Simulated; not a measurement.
In plane-wave PAW r²SCAN, BP in the rock salt structure (Fm-3m) relaxes to a = 4.318 Å. P has 6 nearest neighbours from 2.16 Å (octahedral); B has 6 nearest neighbours from 2.16 Å (octahedral). Its formation energy from the elements is 0.72 eV/atom, with no fitted shifts.

Electronic character: metallic (no gap).

The bulk modulus is 162 GPa. The relaxed-ion elastic constants in GPa are C11 = 219, C12 = 132, C44 = 77.0. The elastic constants imply a Debye temperature near 651 K. Bader charges are P -0.04, B +0.04 e.

The start of the workflow was typed in or built on a structure type; neither database checked (COD, Materials Project) lists it. It is not the phase usual at ambient conditions (space group No. 216). The cell was relaxed with r²SCAN under the symmetry of its start; whether a distortion lowers the energy is not shown. Its formation energy is positive at this level, so this hypothetical phase is unstable against separation into the elements. As this level gives no gap, shear constants depend on the k-mesh and smearing (Fermi–Dirac, 0.1 eV here). The references are the lowest solids computed at this level, not always the standard phases.

Potentials: the later of the program's two PAW sets.
